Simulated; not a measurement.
CdTe (rock salt)

```yaml
crystal:
  lattice:
    - [0.00000, 3.01114, 3.01114]
    - [3.01114, 0.00000, 3.01114]
    - [3.01114, 3.01114, 0.00000]
  atoms:
    - { symbol: Cd, position: [0.50000, 0.50000, 0.50000] }
    - { symbol: Te, position: [0.00000, 0.00000, 0.00000] }
```

The slice is a {110} plane (indices of the conventional cell) through the point (0.000, 0.000, 0.000) (fractional), spanned by u = [100] and v = [1 -1 -1] in vectors of this cell: u (4.26 Å) and v (6.02 Å, at 90° to u). It covers one period; positions are fractions (u, v).

These are PBE-D3(BJ) (plane waves to 420 eV, PAW, scalar-relativistic) values and carry that method's errors. k mesh 13×13×13. Inside the PAW spheres the values are not all-electron values, and peaks at nuclei hang on which shells count as valence. CdTe was relaxed with its symmetry unable to fall. Spin-orbit coupling is left out, though Te is heavy. The relaxation of CdTe began in Pnma and ended in this group. This is one of several known forms of CdTe; the measured ambient cells at hand have space group No. 216.

**Question.** The ELF has a maximum in the middle third of the Cd–Te line. Where, and how high?

**Answer.** 0.64, 1.8 Å from Cd.

**Question.** What is the ELF at the density minimum of the shortest Cd–Te line in this plane (3.01 Å)?

**Answer.** 0.3.

**Question.** What is the valence density on the shortest Cd–Te line in this plane (3.01 Å), at its minimum between the atoms?

**Answer.** 0.23 e/Å³.

**Question.** Sketch the electrostatic potential energy of an electron, from the cell's mean on this plane as a map.

**Answer.** 
```
|xxxxxxxxxx0033668899999988663300xxxxxxxx|
|xxxxxxxxxx0044778899999988774400xxxxxxxx|
|xxxxxxxx00226688999999999988661100xxxxxx|
|xxxxxx000044778899999999998877440000xxxx|
|0000002244778899999999999999887744220000|
|2233445577889999999999999999998877554422|
|4455556677889999999999999999998877665555|
|3344446677888899999999999999888877664444|
|0000113355778899999999999999887755330000|
|xxxxxx002255778899999999998877552200xxxx|
|xxxxxxxx00336688889999998888663300xxxxxx|
|xxxxxxxxxx0055778899999988775500xxxxxxxx|
|xxxxxxxxxx0044778899999988774400xxxxxxxx|
|xxxxxxxxxx0044778899999988774400xxxxxxxx|
|xxxxxxxxxx0044778899999988774400xxxxxxxx|
|xxxxxxxxxx0055778899999988775500xxxxxxxx|
|xxxxxxxx00336688889999998888663300xxxxxx|
|xxxxxx002255778899999999998877552200xxxx|
|0000003355778899999999999999887755331100|
|3344446677888899999999999999888877664444|
|4455556677889999999999999999998877665555|
|2222445577889999999999999999998877554433|
|0000002244778899999999999999887744220000|
|xxxxxx000044778899999999998877440000xxxx|
|xxxxxxxx00116688999999999988662200xxxxxx|
|xxxxxxxxxx0044778899999988774400xxxxxxxx|
|xxxxxxxxxx0033668899999988663300xxxxxxxx|
|xxxxxxxxxx0022668899999988662200xxxxxxxx|
```
Scale: ten equal steps from -3.00 (start of '0') to 5.91 (end of '9'), in the order '0123456789'. Values: electrostatic potential energy of an electron, from the cell's mean, in eV. The map has 20 points along u (two characters each, u = 0 at the left) and 28 along v (v = 0 in the bottom row). Points within 1 Å of a nucleus are blanked (x), as the pseudised field means little there. Values under -3 eV are set to -3. The zero, the cell's mean, hangs on the PAW cores.
